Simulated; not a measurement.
CaCu₅:
```yaml
crystal:
  lattice:
    - [5.12381, 0.00000, 0.00000]
    - [-2.56191, 4.43735, 0.00000]
    - [0.00000, 0.00000, 4.04616]
  atoms:
    - { symbol: Ca, position: [0.00000, 0.00000, 0.00000] }
    - { symbol: Cu, position: [0.33333, 0.66667, 0.00000] }
    - { symbol: Cu, position: [0.66667, 0.33333, 0.00000] }
    - { symbol: Cu, position: [0.50000, 0.00000, 0.50000] }
    - { symbol: Cu, position: [0.50000, 0.50000, 0.50000] }
    - { symbol: Cu, position: [0.00000, 0.50000, 0.50000] }
```

Relaxed with PBE.

Map the valence electron density (e/Å³), cut off at 4 on the plane through (0.000, 0.000, 0.000) spanned by u = [1, 1, 0] and v = [1, -1, 0] in lattice vectors, from plane-wave PAW PBE.

x is the fraction of u, y of v (the angle between them is 90°; rows are the nearest grid lines); atoms in the plane: Ca at (0.00, 0.00), Ca at (0.50, 0.50), Cu at (0.00, 0.33), Cu at (0.50, 0.83), Cu at (0.00, 0.67), Cu at (0.50, 0.17).
```
|@@@#:                 :#@@@|
|@@*-.                 .-*@@|
|+=:.       ..:..       .:=+|
|         .+@@@@@+.         |
|         :@@@@@@@:         |
|          :*@@@*:          |
|--.        .---.        .--|
|@@@*.                 .*@@@|
|@@@@:                 :@@@@|
|@%=.        ...        .=%@|
|:..       .:=+=:.       ..:|
|         :+@@@@@+:         |
|         :+@@@@@+:         |
|:..       .:=+=:.       ..:|
|@%=.        ...        .=%@|
|@@@@:                 :@@@@|
|@@@*.                 .*@@@|
|--.        .---.        .--|
|          :*@@@*:          |
|         :@@@@@@@:         |
|         .+@@@@@+.         |
|+=:.       ..:..       .:=+|
|@@*-.                 .-*@@|
|@@@#:                 :#@@@|
```
Scale: ten equal steps from 0.105 (start of ' ') to 4.00 (end of '@'), in the order ' .:-=+*#%@'; x runs from 0.000 to 1.00, y from 0.000 (bottom) to 1.00 (top).

The density is the valence pseudo-density with augmentation charge, so density and ELF within about 1 Å of a nucleus are not all-electron values.

Space group P6/mmm. The workflow started from a Materials Project entry (that database holds measured and hypothetical structures alike); the Crystallography Open Database copy checked does not list it. Its standing as an ambient phase is unchecked. The PBE relaxation kept the symmetry of its start; of distortions, only those at the zone centre were tested. The run is not spin-polarised.

Potentials: the later of the program's two PAW sets.
